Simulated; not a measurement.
## Two states of CoCl2

```xyz
6
Lattice="5.7634 0.0000 0.0000 0.0000 5.7634 0.0000 0.0000 0.0000 3.7886" Properties=species:S:1:pos:R:3 pbc="T T T"
Co    0.0000    0.0000    0.0000
Co    2.8817    2.8817    1.8943
Cl    1.7521    1.7521    0.0000
Cl    4.0113    4.0113    0.0000
Cl    4.6337    1.1296    1.8943
Cl    1.1296    4.6337    1.8943
```

The numbers come from plane-wave PAW DFT: r2SCAN, 500 eV, 4×4×6 Γ-centred k points, fermi-dirac occupations (width 0.0104 eV). Nothing was relaxed.

State A: Co1 up, Co2 up (collinear spin). State B: Co1 up, Co2 down (collinear spin).

Problem. Compare the two self-consistent states.

Solution. State B is lower by 11.4 meV an atom at zero smearing.

```csv
state,free energy (meV/atom),largest moment in a small sphere (μB),net moment (μB/cell),gap on mesh (eV),pressure (GPa),largest force (eV/Å)
A,11.4,2.65,6.00,1.35,-2.9,0.06
B,0.0,2.60,0.00,1.52,-3.2,0.07
```

Origin: a known structure type with other elements, at an estimated volume, so it need not be a known compound. Caveats: gaps of Fe, Co and Ni magnets come out low on these datasets.

Run times: of two timed runs behind this (inputs of 6 atoms), the shorter took 88 s of wall time and the longer 1.9 min, on one thread (processor not recorded). The program was a development build.
